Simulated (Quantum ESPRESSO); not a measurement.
```
CELL_PARAMETERS angstrom
      0.00000     5.00432     5.00432
      5.00432     0.00000     5.00432
      5.00432     5.00432     0.00000
ATOMIC_POSITIONS crystal
  Al 0.12500 0.12500 0.62500
  Al 0.12500 0.62500 0.12500
  Al 0.12500 0.12500 0.12500
  Al 0.62500 0.12500 0.12500
  Zn 0.75000 0.75000 0.75000
  Zn 0.50000 0.50000 0.50000
  S  0.34686 0.88438 0.88438
  S  0.36562 0.36562 0.90314
  S  0.88438 0.34686 0.88438
  S  0.36562 0.36562 0.36562
  S  0.88438 0.88438 0.88438
  S  0.36562 0.90314 0.36562
  S  0.88438 0.88438 0.34686
  S  0.90314 0.36562 0.36562
```
The geometry is a computed Materials Project entry, not a measured one. It is Al2ZnS4 in Fd-3m; whether this form has been observed was not checked. Stability against distortions was not tested.

A lattice sum over point charges, one formal value an element (Al +3, Zn +2, S -2), with no Sternheimer factor, costs far less than a self-consistent run. Taken along the main axis of each site's self-consistent tensor, it gives:

```
site                              V along that axis, point charges (a.u.)
--------------------------------  ---------------------------------------
Al (atoms 1, 2, 3, 4)                                               0.011
S (atoms 7, 8, 9, 10, 11, 12, …)                                    0.025
```

Task: How do the values of PBE PAW (JTH datasets; density from pw.x of a modified build of Quantum ESPRESSO, gradients reconstructed from it by a script) compare?

Result: 
| site | Vzz, PAW (a.u.) | PAW over point charges |
|---|---|---|
| Al | -0.032 | -2.9 |
| S | 0.301 | 12 |
Along that axis the sign differs on Al.  Cores are frozen. Against all-electron runs on small test molecules, this scheme's |Vzz| missed by −7 % on Al, −3 % on S.
